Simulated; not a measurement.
Input and command of a calculation (plane waves; scalar-relativistic PAW potentials unless the input names others):

```yaml
crystal:
  lattice:
    - [3.48571215, 0.0, 0.0]
    - [0.0, 3.48571215, 0.0]
    - [0.0, 0.0, 3.48571215]
  atoms:
    - { symbol: Cu, position: [0.0, 0.5, 0.25] }
    - { symbol: Cu, position: [0.0, 0.5, 0.75] }
    - { symbol: Cu, position: [0.25, 0.0, 0.5] }
    - { symbol: Cu, position: [0.75, 0.0, 0.5] }
    - { symbol: Cu, position: [0.5, 0.75, 0.0] }
    - { symbol: Cu, position: [0.5, 0.25, 0.0] }
    - { symbol: Te, position: [0.0, 0.0, 0.0] }
    - { symbol: Te, position: [0.5, 0.5, 0.5] }
basis:
  ecutwfc: 500
kpoints:
  mp_grid: { grid: [8, 8, 8] }
hamiltonian:
  xc: r2scan
scf:
  occupations: { method: gaussian, width: 0.1 }
  max_iter: 50
output:
  forces: true
  eigenvalues: true
  stress: true
```

```bash
dft run input.yaml --threads 1 --pin off --max-ram 2560MiB --backend cpu --events-out ev --progress --plain --runs-dir out
```

Abridged log:
```
Pseudopotentials: kind: paw
Pseudopotential: Cu, paw, valence charge 19, recommended cutoff 500 eV (meta_gga)
Pseudopotential: Te, paw, valence charge 16, recommended cutoff 500 eV (meta_gga)
Functional definition: r2SCAN
Crystal: 8 atoms, lattice volume = 42.352 Å³
Basis set: ecut = 500 eV, 1045 PW (Γ), exchange–correlation on 108×108×108 points (64 copies of the dense FFT grid, shifted against one another)
Bands: 88, of which v1, the nominal top of the filled ones, is band 73 counted from 1 (72 counted from 0)
Symmetry: 48 space group operations
Space group: Pm-3n (ITA 223), of the structure as read, at distance tolerance 3.5e-5 Å
k-points: 35 of 512
Initial density: superposition of atomic densities (neutral atoms: chi_scale 0, normalization atom), corrected by the library's trained network
Initial wavefunctions: pseudopotential atomic-orbital guess
Functional: x = r2scan, c = r2scan; τ floored in thin density (d = 2e-4 eV/Å³)
SCF iter   1: F=—  HF=-53511.534748 eV  |F-HF|=—  |Δ(HF+E_count)|=         —  Δρ=1.28e0  dr2=4.58e2  dr2_τ=1.16e1  ethr=1.77e-3  ⟨swp⟩=17.0  Hψ=21634  notcnv=0  defer=32
SCF iter   2: F=—  HF=-53681.749449 eV  |F-HF|=—  |Δ(HF+E_count)|=    1.70e2  Δρ=7.26e-1  dr2=9.75e1  dr2_τ=1.46e1  ethr=1.77e-3  ⟨swp⟩=9.4  Hψ=11238  notcnv=0  defer=313
SCF iter   3: F=—  HF=-53644.352441 eV  |F-HF|=—  |Δ(HF+E_count)|=    3.74e1  Δρ=1.89e-1  dr2=1.34e1  dr2_τ=7.78e-1  ethr=1.77e-3  ⟨swp⟩=7.9  Hψ=10180  notcnv=0  defer=309
SCF iter   4: F=—  HF=-53641.032794 eV  |F-HF|=—  |Δ(HF+E_count)|=    3.32e0  Δρ=1.62e-1  dr2=5.62e0  dr2_τ=6.67e-2  ethr=1.77e-3  ⟨swp⟩=9.0  Hψ=7694  notcnv=0  defer=313
SCF iter   5: F=—  HF=-53640.149444 eV  |F-HF|=—  |Δ(HF+E_count)|=   8.83e-1  Δρ=8.12e-2  dr2=1.94e0  dr2_τ=1.82e-2  ethr=1.77e-3  ⟨swp⟩=8.0  Hψ=5501  notcnv=0  defer=308
SCF iter   6: F=—  HF=-53639.486406 eV  |F-HF|=—  |Δ(HF+E_count)|=   6.63e-1  Δρ=2.37e-2  dr2=2.27e-1  dr2_τ=1.87e-3  ethr=1.33e-3  ⟨swp⟩=6.6  Hψ=5358  notcnv=0  defer=310
SCF iter   7: F=—  HF=-53639.396348 eV  |F-HF|=—  |Δ(HF+E_count)|=   9.01e-2  Δρ=4.80e-3  dr2=5.75e-3  dr2_τ=2.53e-4  ethr=1.56e-4  ⟨swp⟩=5.5  Hψ=5102  notcnv=0  defer=305
SCF iter   8: F=—  HF=-53639.400862 eV  |F-HF|=—  |Δ(HF+E_count)|=   4.51e-3  Δρ=6.79e-4  dr2=7.41e-5  dr2_τ=1.46e-6  ethr=3.94e-6  ⟨swp⟩=4.7  Hψ=5253  notcnv=0  defer=303
SCF iter   9: F=—  HF=-53639.401134 eV  |F-HF|=—  |Δ(HF+E_count)|=   2.72e-4  Δρ=1.13e-4  dr2=1.82e-6  dr2_τ=6.59e-8  ethr=5.07e-8  ⟨swp⟩=5.5  Hψ=6892  notcnv=0  defer=303
SCF iter  10: F=-53639.401140 eV  HF=-53639.401140 eV  |F-HF|=3.43e-9  |Δ(HF+E_count)|=   6.20e-6  Δρ=1.89e-5  dr2=8.35e-8  dr2_τ=2.47e-9  ethr=6.85e-11  ⟨swp⟩=39.7  Hψ=35869  notcnv=0
SCF 1 converged in 10 iterations: F = -53639.401140 eV  dr2 = 8.35e-8
SCF converged after 10 iterations
Free energy (F): -53639.401140 eV
Harris-Foulkes:  -53639.401140 eV  (|F-HF|=3.43e-9)
Internal energy: -53639.388556 eV  (E = F + TS)
E sigma→0 (E₀):  -53639.394848 eV
Entropy (-TS):   -0.012584 eV (-1.573 meV/atom)
Fermi energy:    56.663219 eV
--- Forces (eV/Å), atoms counted from 1 ---
  atom   1  Cu     0.00000000     0.00000000     0.00000000
  atom   2  Cu     0.00000000     0.00000000     0.00000000
  atom   3  Cu     0.00000000     0.00000000     0.00000000
  atom   4  Cu     0.00000000     0.00000000     0.00000000
  atom   5  Cu     0.00000000     0.00000000     0.00000000
  atom   6  Cu     0.00000000     0.00000000     0.00000000
  atom   7  Te     0.00000000     0.00000000     0.00000000
  atom   8  Te     0.00000000     0.00000000     0.00000000
--- Stress (GPa, compression-positive) ---
     1486.198487       0.000000       0.000000
        0.000000    1486.198487       0.000000
        0.000000       0.000000    1486.198487
  P = ⅓ Tr σ = 1486.1985 GPa (14861.985 kbar)
```

Task: The run was meant for a cell not far from equilibrium. What is wrong with this input?

Result: The fault is a lattice far too small (lattice vectors times 0.700). Setting it back cures it. The run converged all the same, with an energy at zero smearing 16.9 eV/atom above the reference's, pressure 1486.20 GPa, largest force 0.000 eV/Å, no gap on the mesh, so convergence alone doesn't show that an input is right. A reference run of the cell with lattice vectors 4.9796 0.0000 0.0000; 0.0000 4.9796 0.0000; 0.0000 0.0000 4.9796 Å and the atoms in their places converged, and the end of its own relaxation has pressure -0.02 GPa, largest force 0.000 eV/Å, no gap on the mesh.

Cost: of two timed runs behind this (inputs of 8 atoms), the shorter took 63 s of wall time and the longer 6.5 min, on one thread (processor not recorded). Among them: r2SCAN cell relaxation, 6.5 min. The program was a development build.
